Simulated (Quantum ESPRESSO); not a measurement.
An isovalent swap in Be$_{3}$N$_{2}$: field gradients

Host, cell and atoms relaxed with PBE and no dispersion term (field gradients by PBE PAW (JTH datasets; density from pw.x of a modified build of Quantum ESPRESSO, gradients reconstructed from it by a script), 25 Ha, k-mesh 9×9×3 through Γ):

```json
[
 {"site": "Be1 (atoms 1, 2, 3, 4)", "site symmetry": "3m", "Vzz (a.u.)": "-0.041", "η_Q": "0.00", "∣C_Q∣ (MHz)": "0.51 (⁹Be)"},
 {"site": "Be2 (atoms 5, 6)", "site symmetry": "-6m2", "Vzz (a.u.)": "0.163", "η_Q": "0.00", "∣C_Q∣ (MHz)": "2.02 (⁹Be)"},
 {"site": "N1 (atoms 7, 8)", "site symmetry": "-3m", "Vzz (a.u.)": "-0.107", "η_Q": "0.00", "∣C_Q∣ (MHz)": "0.51 (¹⁴N)"},
 {"site": "N2 (atoms 9, 10)", "site symmetry": "-6m2", "Vzz (a.u.)": "0.255", "η_Q": "0.00", "∣C_Q∣ (MHz)": "1.22 (¹⁴N)"}
]
```

Its cell: a = b = 2.846 Å, c = 9.753 Å, α = β = 90.00°, γ = 120.00°.

Changed cell (atom 1 is the new one; 25 Ha, k-mesh 9×9×3 through Γ):

```
Be5MgN4
1.0
    2.92185     0.00000     0.00000
   -1.46093     2.53040     0.00000
    0.00000     0.00000    10.37915
Mg Be N
1 5 4
Direct
  0.33333   0.66667   0.07725
  0.66667   0.33333   0.89839
  0.66667   0.33333   0.58011
  0.33333   0.66667   0.43432
  0.00000   0.00000   0.29126
  0.00000   0.00000   0.75064
  0.00000   0.00000   0.96007
  0.00000   0.00000   0.49861
  0.33333   0.66667   0.27289
  0.66667   0.33333   0.73646
```
The cell was made here from a computed Materials Project entry: one of 6 Be replaced by Mg, cell and atoms relaxed (PBE without dispersion, pw.x of Quantum ESPRESSO, symmetry kept). The parent is Be3N2 in P6₃/mmc; whether this form has been observed was not checked. The swapped cell is a model, not a known phase. Stability against distortions was not tested.

Quadrupole moments taken as inputs (sizes, barn, from the tables of PySCF and pymatgen): ⁹Be 0.0529, ¹⁴N 0.0204, ²⁵Mg 0.199.

Principal values are ordered |Vxx| ≤ |Vyy| ≤ |Vzz|, η = (Vxx − Vyy)/Vzz, and C_Q = eQVzz/h is given by its size. Cores are frozen. Against all-electron runs on small test molecules, this scheme's |Vzz| missed by under 1 % on N. Mg, Be had no test against all-electron runs. The structure is static (0 K, no zero-point motion).

What do the sites of the changed cell show?


| site | distance to atom 1 (Å) | Vzz (a.u.) | η_Q | ∣C_Q∣ (MHz) |
|---|---|---|---|---|
| Mg (atom 1) | – | -0.271 | 0.00 | 12.7 |
| Be1 (atom 2) | 2.51 | -0.022 | 0.00 | 0.27 |
| Be2 (atom 3) | 5.43 | -0.074 | 0.00 | 0.92 |
| Be3 (atom 4) | 3.71 | -0.038 | 0.00 | 0.47 |
| Be4 (atom 5) | 2.79 | 0.124 | 0.00 | 1.55 |
| Be5 (atom 6) | 3.79 | 0.136 | 0.00 | 1.69 |
| N1 (atom 7) | 2.08 | 0.230 | 0.00 | 1.10 |
| N2 (atom 8) | 4.69 | -0.150 | 0.00 | 0.72 |
| N3 (atom 9) | 2.03 | 0.187 | 0.00 | 0.90 |
| N4 (atom 10) | 3.92 | 0.143 | 0.00 | 0.68 |
The swap repeats in every cell, so this is an ordered compound and not a dilute impurity.
